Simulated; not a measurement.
BaTiO3 (P4mm), relaxed with HSE06 (plane waves, PAW): a = b = 3.9499 Å, c = 4.1386 Å, α = β = γ = 90.00°.

- gap (eV) = 3.37
- B₀ by P(V) fit (GPa) = 93.2

Problem. The same phase is relaxed and computed with LDA in the same code. What are the cell and these values now?

Solution. a = b = 3.927 Å, c = 3.975 Å, α = β = γ = 90.00°.

- gap (eV): 1.85
- B₀ by P(V) fit (GPa): 149

Unstable at this level: BaTiO3, P4mm (Ba on 1b, Ti on 1a, O on 2c, O on 1a) with LDA. All cells were relaxed under the symmetry of their starts (and spin orders); stability against distortions was not tested throughout. Named crystals with no word on spin ran without spin polarisation. Spin–orbit coupling is left out wherever it is not named.

Potentials: the earlier of the program's two PAW sets. The files were generated under PBE; for other functionals the program regenerates the frozen cores, and for LDA and PBEsol the local potential too.

The program is a plane-wave DFT code.
